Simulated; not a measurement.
The cell below belongs to a search over invented structures; it isn't taken from experiment.

Input and command of a plane-wave DFT calculation:

```yaml
crystal:
  lattice:
    - [2.9208085642, 0.0, 0.0]
    - [0.0, 2.9208085642, 0.0]
    - [0.0, 0.0, 6.1995050329]
  atoms:
    - { symbol: Ti, position: [0.5, 0.5, 0.2611915497] }
    - { symbol: Ti, position: [0.5, 0.5, 0.7388084503] }
    - { symbol: Ru, position: [0.0, 0.0, 0.0] }
basis:
  ecutwfc: 420
kpoints:
  mp_grid: { grid: [16, 16, 8] }
hamiltonian:
  xc: pbe
scf:
  occupations: { method: gaussian, width: 0.1 }
output:
  forces: true
  stress: true
  eigenvalues: true
relax:
  adjacent_minimum: "off"
  f_tol: 0.01
  max_steps: 80
  cell: { stress_tol: 0.05 }
```

```bash
dft run input.yaml --threads 1 --pin off --max-ram 2560MiB --backend cpu --events-out ev --progress --plain --runs-dir out
```

Processor: Arm Neoverse V1, 1 thread, on a host shared with other jobs.

How long does it run, and how much memory does it take?

About 68 s, peak memory 0.51 GiB. It solves 24 bands at 225 k points (after reduction by symmetry) with about 1017 plane waves (on the last cell), in 30 SCF iterations over 4 ionic steps.
